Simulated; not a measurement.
ZrSiO$_{4}$ (zircon type, space group I4_1/amd)

```
CELL_PARAMETERS angstrom
     -3.31185     3.31185     2.99429
      3.31185    -3.31185     2.99429
      3.31185     3.31185    -2.99429
ATOMIC_POSITIONS crystal
  O  0.13688 0.32091 0.81597
  O  0.61312 0.92909 0.68403
  O  0.24507 0.92909 0.31597
  O  0.50493 0.32091 0.18403
  O  0.67909 0.86312 0.18403
  O  0.07091 0.75493 0.68403
  O  0.07091 0.38688 0.31597
  O  0.67909 0.49507 0.81597
  Si 0.50000 0.50000 0.00000
  Si 0.25000 0.75000 0.50000
  Zr 0.75000 0.25000 0.50000
  Zr 0.00000 0.00000 0.00000
```

The slice is a (-1 -1 2) plane (indices of the conventional cell) through the point (0.679, 0.495, 0.816) (fractional), spanned by u = [111] and v = [1 -1 0] in vectors of this cell: u (5.56 Å) and v (9.37 Å, at 90° to u). It covers one period; positions are fractions (u, v).

Level of theory: r2SCAN (plane waves to 500 eV, PAW, scalar-relativistic). k mesh 6×6×6. Inside the PAW spheres the values are not all-electron values, and peaks at nuclei hang on which shells count as valence. ZrSiO4 is run without spin polarisation. ZrSiO4 was relaxed with its symmetry unable to fall.

**Question.** Sketch the electrostatic potential energy of an electron, from the cell's mean on this plane as a map.

**Answer.** 
```
|xxxxxx::..      ::==**%%@@@@@@@@##xxxx|
|xxxx....          ==**%%@@@@@@@@%%++xx|
|------..          --**%%@@@@@@@@%%##++|
|++==--::          --**%%@@@@@@@@%%##**|
|++++++==..      ::==**%%@@@@@@@@%%##**|
|********==::::--==++****##@@@@%%####**|
|##%%%%##**++++++++++==::++**####****##|
|##%%@@@@%%####**++==..    ++++++++++**|
|##%%@@@@@@%%##**++--::  ::--------==**|
|##@@@@@@@@%%##**==::......::::....--++|
|##@@@@@@@@@@##**==::....::::..    ::++|
|##@@@@@@@@@@%%**==--::::::::  xxxxxx==|
|**@@@@@@@@%%##**++==----==--xxxxxxxxxx|
|**%%@@@@%%--xxxx  ++++****++xxxxxxxxxx|
|**######++xxxxxxxx==####%%##  xxxxxxxx|
|++++++++..xxxxxxxx..##%%@@@@##  xx  ++|
|------==::xxxxxxxx==%%@@@@@@@@%%**++++|
|::..::::..  xxxx  **%%@@@@@@@@%%##++--|
|......::..    ..--**%%@@@@@@@@%%##++--|
|::....::::....::==**%%@@@@@@@@%%##++--|
|::    --==------++##%%@@@@@@@@%%##**==|
|--    ==++**++++**##%%%%@@%%%%##****++|
|++====**%%####****####%%%%##++++++++++|
|****##%%@@@@%%####********==--::::--++|
|++##%%@@@@@@%%%%##**++++==::      ..--|
|++##@@@@@@@@@@%%##++====::          ..|
|==##@@@@@@@@@@%%**==--::::          ..|
|++##@@@@@@@@@@##  xxxx  ::..        ::|
|++**%%@@@@@@%%--xxxxxxxx  --..    ..--|
|xxxx**%%%%%%##  xxxxxxxx  ++==------xx|
|xxxxxx**##****--xxxxxxxx++####**++xxxx|
|xxxxxx====------  xxxx::##@@%%%%**xxxx|
```
Scale: ten equal steps from 3.00 (start of ' ') to 11.25 (end of '@'), in the order ' .:-=+*#%@'. Values: electrostatic potential energy of an electron, from the cell's mean, in eV. The map has 19 points along u (two characters each, u = 0 at the left) and 32 along v (v = 0 in the bottom row). Points within 0.7 Å of a nucleus are blanked (x), as the pseudised field means little there. Values under 3 eV are set to 3. The zero, the cell's mean, hangs on the PAW cores.
